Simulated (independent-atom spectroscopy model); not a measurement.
Model calculation of the angle-resolved photoelectron peak ratio of a uniform film on a substrate, with effective attenuation lengths from TPP-2M inelastic mean free paths (nominal band gaps) corrected for elastic scattering by the single-scattering albedo, Dirac-Hartree-Slater cross sections, magic-angle geometry in the dipole approximation. Angles are from the surface normal. Film PbS (7.28 g/cm³) on Si (2.33 g/cm³), photon energy 1253.6 eV, peaks Pb 4f7/2 (film) and Si 2s (substrate).

Attenuation lengths: 1.91 nm for the film peak in the film, 1.89 nm for the substrate peak in the film and 2.33 nm in the substrate.

Question: The model is R = R∞·[1 − exp(−d/(L_f cos θ))]/exp(−d/(L_s cos θ)), with L_f and L_s the lengths of the film and substrate peaks in the film, and R∞ = 4.439 the ratio of the two bulk signals. How thick is the film?

```tsv
emission angle (°)	film/substrate ratio
0	15.0
10	15.5
20	17.0
30	20.0
40	26.1
45	31.5
50	39.9
55	54.1
```

Answer: d = 2.8 nm. At normal emission 1 − exp(−d/L_f) = 0.769 and exp(−d/L_s) = 0.228, which gives R ≈ 15.0.
